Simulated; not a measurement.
BaCuSF:
```
BaCuSF
1.0
    4.03497     0.00000     0.00000
    0.00000     4.03497     0.00000
    0.00000     0.00000     8.96159
Ba Cu S F
2 2 2 2
Direct
  0.00000   0.50000   0.81973
  0.50000   0.00000   0.18027
  0.50000   0.50000   0.50000
  0.00000   0.00000   0.50000
  0.00000   0.50000   0.35613
  0.50000   0.00000   0.64387
  0.50000   0.50000   0.00000
  0.00000   0.00000   0.00000
```

Cartesian axes are those of the cell as given.

### Question
Give the high-frequency dielectric tensor and the Born effective charge tensors of the independent atoms from DFPT, PBEsol in a plane-wave PAW code.

### Answer

ε∞:
```
6.41  0.00  0.00
0.00  6.41  0.00
0.00  0.00  4.51
```
Z* of atom 1 (Ba), rows: field, columns: displacement, in e:
```
2.75  0.00  0.00
0.00  2.75  0.00
0.00  0.00  3.59
```
Z* of atom 3 (Cu), rows: field, columns: displacement, in e:
```
1.04  0.00  0.00
0.00  1.04  0.00
0.00  0.00  0.14
```
Z* of atom 5 (S), rows: field, columns: displacement, in e:
```
-2.41   0.00   0.00
 0.00  -2.41   0.00
 0.00   0.00  -1.28
```
Z* of atom 7 (F), rows: field, columns: displacement, in e:
```
-1.38   0.00   0.00
 0.00  -1.38   0.00
 0.00   0.00  -2.45
```

Space group P4/nmm. The workflow started from a Materials Project entry (that database holds measured and hypothetical structures alike); the Crystallography Open Database copy checked does not list it. Its standing as an ambient phase is unchecked. The cell was relaxed with PBEsol under the symmetry of its start; whether a distortion lowers the energy is not shown. No spin polarisation was allowed. No Hubbard U is applied. Scalar-relativistic: spin–orbit coupling is off unless named, which matters more the heavier the elements.

Potentials: the earlier of the program's two PAW sets. The files were generated under PBE; for other functionals the program regenerates the frozen cores, and for LDA and PBEsol the local potential too.
